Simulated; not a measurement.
ScAu (CsCl type, space group No. 221) is relaxed with the unnamed program at the PBEsol level (PAW). What lattice parameters of the conventional cell result?

a = 3.357 Å.

Space group Pm-3m (CsCl type). The workflow started from a Materials Project entry (that database holds measured and hypothetical structures alike); the Crystallography Open Database files this formula in space group No. 221, but the cells were not matched. Whether it is the stable phase at ambient conditions was not checked. The cell was relaxed with PBEsol under the symmetry of its start; of distortions, only those at the zone centre were tested. No spin polarisation was allowed. Spin–orbit coupling is left out wherever it is not named.

Potentials: the later of the program's two PAW sets.
